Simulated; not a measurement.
## Varying the input for MnPt2

All trials start from this input:

```yaml
crystal:
  lattice:
    - [2.8584044518, 0.0, 0.0]
    - [-1.4292022259, 2.4754508696, 0.0]
    - [0.0, 0.0, 6.532504]
  atoms:
    - { symbol: Mn, position: [0.0, 0.0, 0.0], spin: 4.0 }
    - { symbol: Pt, position: [0.33333333, 0.66666667, 0.683794], spin: 1.0 }
    - { symbol: Pt, position: [0.66666667, 0.33333333, 0.316206], spin: 1.0 }
basis:
  ecutwfc: 420
kpoints:
  mp_grid: { grid: [6, 6, 2] }
hamiltonian:
  xc: pbe
scf:
  occupations: { method: gaussian, width: 0.1 }
  lower_state_search: "off"
output:
  forces: true
  stress: true
  eigenvalues: true
  populations: true
magnetization:
  spin_polarized: true
```

Command:

```bash
dft run input.yaml --threads 1 --pin off --max-ram 1331MiB --backend cpu --events-out ev --progress --plain --runs-dir out
```

The run converges in 18 SCF iterations on 14 irreducible k-points: pressure -0.11 GPa, largest force 0.005 eV/Å, no gap, cell moment 4.77 μB.

These settings were drawn at random to show what each does; none of the numbers is a converged property of the crystal. Each trial's input is given as a difference from the reference's; energies are extrapolated to zero smearing where there is one, and pressure is positive in compression.

Problem. Trial 1:

```diff
 crystal:
   atoms:
-    - { symbol: Mn, position: [0.0, 0.0, 0.0], spin: 4.0 }
-    - { symbol: Pt, position: [0.33333333, 0.66666667, 0.683794], spin: 1.0 }
-    - { symbol: Pt, position: [0.66666667, 0.33333333, 0.316206], spin: 1.0 }
+    - { symbol: Mn, position: [0.0, 0.0, 0.0], spin: 4.21 }
+    - { symbol: Pt, position: [0.3333333333, 0.6666666667, 0.683794], spin: 0.41 }
+    - { symbol: Pt, position: [0.6666666667, 0.3333333333, 0.316206], spin: 0.41 }
 kpoints:
-  mp_grid: { grid: [6, 6, 2] }
+  mp_grid: { grid: [3, 3, 1] }
 scf:
-  occupations: { method: gaussian, width: 0.1 }
+  occupations: { method: cold, width: 0.016 }
```

What happens?

Solution. The run converges in 19 SCF iterations on 3 irreducible k-points: energy 68.6 meV per atom above the reference, pressure -2.84 GPa, largest force 0.500 eV/Å, cell moment 3.67 μB. It warns that the state wasn't tested for a lower one.

Problem. Trial 2:

```diff
 crystal:
   atoms:
-    - { symbol: Mn, position: [0.0, 0.0, 0.0], spin: 4.0 }
-    - { symbol: Pt, position: [0.33333333, 0.66666667, 0.683794], spin: 1.0 }
-    - { symbol: Pt, position: [0.66666667, 0.33333333, 0.316206], spin: 1.0 }
+    - { symbol: Mn, position: [0.0, 0.0, 0.0], spin: 4.21 }
+    - { symbol: Pt, position: [0.3333333333, 0.6666666667, 0.683794], spin: 0.41 }
+    - { symbol: Pt, position: [0.6666666667, 0.3333333333, 0.316206], spin: 0.41 }
-basis:
-  ecutwfc: 420
+basis: {}
 kpoints:
-  mp_grid: { grid: [6, 6, 2] }
+  mp_grid: { grid: [3, 3, 1] }
 hamiltonian:
-  xc: pbe
+  xc: lda
```

How does this run end?

Solution. The run converges in 24 SCF iterations on 3 irreducible k-points: pressure -18.08 GPa, largest force 0.481 eV/Å, no gap, cell moment 3.39 μB.

Problem. Trial 3:

```diff
 crystal:
   atoms:
-    - { symbol: Mn, position: [0.0, 0.0, 0.0], spin: 4.0 }
-    - { symbol: Pt, position: [0.33333333, 0.66666667, 0.683794], spin: 1.0 }
-    - { symbol: Pt, position: [0.66666667, 0.33333333, 0.316206], spin: 1.0 }
+    - { symbol: Mn, position: [0.0, 0.0, 0.0], spin: 4.21 }
+    - { symbol: Pt, position: [0.3333333333, 0.6666666667, 0.683794], spin: 0.41 }
+    - { symbol: Pt, position: [0.6666666667, 0.3333333333, 0.316206], spin: 0.41 }
 kpoints:
-  mp_grid: { grid: [6, 6, 2] }
+  mp_grid: { grid: [3, 3, 1] }
 hamiltonian:
+  dispersion: rvv10
 scf:
-  occupations: { method: gaussian, width: 0.1 }
+  occupations: { method: cold, width: "0.01 Ry" }
+  eigensolver: { kind: rmm-diis }
+  max_iter: 61
```

How does this run end?

Solution. The program refuses the input:

```text
Error: YAML parse error: error: line 20 column 24: unknown variant `rmm-diis`, expected one of auto, dense, davidson, support_functions
```

Next try, with these keys changed back:

```diff
 scf:
-  eigensolver: { kind: rmm-diis }
```

The program refuses the input:

```text
Error: inconsistent input (hamiltonian.dispersion, hamiltonian.xc): `dispersion: rvv10` has no transferable b for PBE exchange — Sabatini et al. (2013) fitted b=6.3 to rPW86, and the PBE refits of Peng & Perdew (2017) are task-dependent (b=6.6 S22 / b=10.0 layered). Use `xc: {exchange: rpw86 …
```

Next try, with these keys changed back:

```diff
 hamiltonian:
-  dispersion: rvv10
```

The run stops unconverged after 61 SCF iterations:

```text
Error: did not converge after 61 iterations: dr2 = 1.51e-6 (threshold 1.00e-7), under the density mixer `msr1`, which `scf.mixing.algorithm: auto` chose by the deck's other keys (type `scf.mixing.algorithm: msr1` to keep it); raise `scf.max_iter`, which need not help a stalled SCF …
```

Next try, with these keys changed back:

```diff
 scf:
-  occupations: { method: cold, width: "0.01 Ry" }
+  occupations: { method: gaussian, width: 0.1 }
```

The run converges in 23 SCF iterations on 3 irreducible k-points: energy 69.6 meV per atom above the reference, pressure -3.22 GPa, largest force 0.450 eV/Å, no gap, cell moment 3.63 μB.

Problem. Trial 4:

```diff
 crystal:
   atoms:
-    - { symbol: Mn, position: [0.0, 0.0, 0.0], spin: 4.0 }
-    - { symbol: Pt, position: [0.33333333, 0.66666667, 0.683794], spin: 1.0 }
-    - { symbol: Pt, position: [0.66666667, 0.33333333, 0.316206], spin: 1.0 }
+    - { symbol: Mn, position: [0.0, 0.0, 0.0], spin: 4.21 }
+    - { symbol: Pt, position: [0.3333333333, 0.6666666667, 0.683794], spin: 0.41 }
+    - { symbol: Pt, position: [0.6666666667, 0.3333333333, 0.316206], spin: 0.41 }
 basis:
-  ecutwfc: 420
+  ecutwfc: "15 Ry"
 scf:
+  mixing: { algorithm: broyden, ndim: 2, preconditioner: local_kerker }
+  max_iter: 55
```

What happens?

Solution. The run converges in 16 SCF iterations on 14 irreducible k-points: energy 8.96 eV per atom above the reference, pressure 13.25 GPa (unreliable at so low a cutoff), largest force 0.707 eV/Å (unreliable too), no gap, cell moment 4.77 μB. It warns that the cutoff lies under the recommended one, 420 eV for these potentials; that the state wasn't tested for a lower one.

Problem. Trial 5:

```diff
 crystal:
   atoms:
-    - { symbol: Mn, position: [0.0, 0.0, 0.0], spin: 4.0 }
-    - { symbol: Pt, position: [0.33333333, 0.66666667, 0.683794], spin: 1.0 }
-    - { symbol: Pt, position: [0.66666667, 0.33333333, 0.316206], spin: 1.0 }
+    - { symbol: Mn, position: [0.0, 0.0, 0.0], spin: 4.21 }
+    - { symbol: Pt, position: [0.3333333333, 0.6666666667, 0.683794], spin: 0.41 }
+    - { symbol: Pt, position: [0.6666666667, 0.3333333333, 0.316206], spin: 0.41 }
 kpoints:
-  mp_grid: { grid: [6, 6, 2] }
+  mp_grid: { kspacing: 0.63 }
```

What happens?

Solution. The run converges in 23 SCF iterations on 10 irreducible k-points: energy 135 meV per atom above the reference, pressure 0.71 GPa, largest force 0.004 eV/Å, no gap, cell moment 4.20 μB.

Problem. Trial 6:

```diff
 crystal:
   atoms:
-    - { symbol: Mn, position: [0.0, 0.0, 0.0], spin: 4.0 }
-    - { symbol: Pt, position: [0.33333333, 0.66666667, 0.683794], spin: 1.0 }
-    - { symbol: Pt, position: [0.66666667, 0.33333333, 0.316206], spin: 1.0 }
+    - { symbol: Mn, position: [0.0, 0.0, 0.0], spin: 4.21 }
+    - { symbol: Pt, position: [0.3333333333, 0.6666666667, 0.683794], spin: 0.41 }
+    - { symbol: Pt, position: [0.6666666667, 0.3333333333, 0.316206], spin: 0.41 }
 hamiltonian:
-  xc: pbe
+  xc: revpbe
 output:
-  forces: true
-  stress: true
+  forces: false
+  stress: false
```

What happens?

Solution. The run converges in 16 SCF iterations on 14 irreducible k-points: no gap, cell moment 4.77 μB.

Problem. Trial 7:

```diff
 crystal:
   atoms:
-    - { symbol: Mn, position: [0.0, 0.0, 0.0], spin: 4.0 }
-    - { symbol: Pt, position: [0.33333333, 0.66666667, 0.683794], spin: 1.0 }
-    - { symbol: Pt, position: [0.66666667, 0.33333333, 0.316206], spin: 1.0 }
+    - { symbol: Mn, position: [0.0, 0.0, 0.0], spin: 4.21 }
+    - { symbol: Pt, position: [0.3333333333, 0.6666666667, 0.683794], spin: 0.41 }
+    - { symbol: Pt, position: [0.6666666667, 0.3333333333, 0.316206], spin: 0.41 }
 basis:
+  ecutrho_ratio: 3
 kpoints:
-  mp_grid: { grid: [6, 6, 2] }
+  mp_grid: { grid: [3, 3, 1], shift: [0, 0, 0.5] }
 hamiltonian:
-  xc: pbe
+  xc: lda
 output:
+  dos: {}
```

How does this run end?

Solution. The run converges in 47 SCF iterations on 3 irreducible k-points: pressure -12.67 GPa, largest force 0.541 eV/Å, no gap, cell moment 3.88 μB. It warns that the density cutoff lies under the recommended one.

Problem. Trial 8:

```diff
 crystal:
   atoms:
-    - { symbol: Mn, position: [0.0, 0.0, 0.0], spin: 4.0 }
-    - { symbol: Pt, position: [0.33333333, 0.66666667, 0.683794], spin: 1.0 }
-    - { symbol: Pt, position: [0.66666667, 0.33333333, 0.316206], spin: 1.0 }
+    - { symbol: Mn, position: [0.0, 0.0, 0.0], spin: 4.21 }
+    - { symbol: Pt, position: [0.3333333333, 0.6666666667, 0.683794], spin: 0.41 }
+    - { symbol: Pt, position: [0.6666666667, 0.3333333333, 0.316206], spin: 0.41 }
 basis:
+  ecutrho_ratio: 3
 hamiltonian:
-  xc: pbe
+  xc: lda
```

How does this run end?

Solution. The run converges in 19 SCF iterations on 14 irreducible k-points: pressure -14.57 GPa, largest force 0.104 eV/Å, no gap, cell moment 4.65 μB. It warns that the density cutoff lies under the recommended one.

Problem. Trial 9:

```diff
 crystal:
   atoms:
-    - { symbol: Mn, position: [0.0, 0.0, 0.0], spin: 4.0 }
-    - { symbol: Pt, position: [0.33333333, 0.66666667, 0.683794], spin: 1.0 }
-    - { symbol: Pt, position: [0.66666667, 0.33333333, 0.316206], spin: 1.0 }
+    - { symbol: Mn, position: [0.0, 0.0, 0.0], spin: -3.0 }
+    - { symbol: Pt, position: [0.3333333333, 0.6666666667, 0.683794], spin: 3.0 }
+    - { symbol: Pt, position: [0.6666666667, 0.3333333333, 0.316206], spin: 3.0 }
 basis:
-  ecutwfc: 420
+  ecutwfc: 290
+  ecutrho_ratio: 5
 kpoints:
-  mp_grid: { grid: [6, 6, 2] }
+  mp_grid: { kspacing: 0.79 }
 hamiltonian:
-  xc: pbe
+  xc: rpbe
 scf:
+  max_iter: 30
+  convergence: { dr2_threshold: "1e-8 eV" }
```

What happens?

Solution. The run converges in 24 SCF iterations on 8 irreducible k-points: pressure 3.68 GPa, largest force 0.227 eV/Å, no gap, cell moment -4.51 μB. It warns that the cutoff lies under the recommended one, 420 eV for these potentials; that the SCF threshold is loose for the stress. Forces of RPBE on these PAW sets can be off by 10 %.

Problem. Trial 10:

```diff
 crystal:
   lattice:
-    - [2.8584044518, 0.0, 0.0]
-    - [-1.4292022259, 2.4754508696, 0.0]
-    - [0.0, 0.0, 6.532504]
+    - [2.8295297054, 0.0, 0.0]
+    - [-1.4147648527, 2.4504446057, 0.0]
+    - [0.0, 0.0, 6.4665145994]
   atoms:
-    - { symbol: Mn, position: [0.0, 0.0, 0.0], spin: 4.0 }
-    - { symbol: Pt, position: [0.33333333, 0.66666667, 0.683794], spin: 1.0 }
-    - { symbol: Pt, position: [0.66666667, 0.33333333, 0.316206], spin: 1.0 }
+    - { symbol: Mn, position: [0.0, 0.0, 0.0], spin: 4.21 }
+    - { symbol: Pt, position: [0.3333333333, 0.6666666667, 0.683794], spin: 0.41 }
+    - { symbol: Pt, position: [0.6666666667, 0.3333333333, 0.316206], spin: 0.41 }
 basis:
-  ecutwfc: 420
+  ecutwfc: high
 scf:
+  mixing: { beta: 0.96, ndim: 2, preconditioner: kerker }
+  initial_density: { chi_scale: 0, normalization: atom }
+  max_iter: 95
```

What does the program give?

Solution. The program refuses the input:

```text
Error: YAML parse error: error: line 11 column 12: expected `<number> [<unit>]`, got `high`
```

Next try, with these keys changed back:

```diff
 basis:
-  ecutwfc: high
+  ecutwfc: 420
```

The run converges in 25 SCF iterations on 14 irreducible k-points: energy 9.02 meV per atom above the reference, pressure 6.26 GPa, largest force 0.061 eV/Å, no gap, cell moment 4.74 μB.

Time and hardware: 12 of the runs behind this (inputs of 3 atoms; 1 unconverged or failed) lasted 3.9 to 16 s of wall time each (median 8.5 s), on one thread (processor not recorded). Among them: RPBE single point, 6 s; PBE single point (6 runs), 3.9 to 12 s each; revPBE single point, 8.3 s; LDA single point (3 runs), 4 to 16 s each. The times give a sense of scale, and aren't a controlled comparison. The program was a development build.
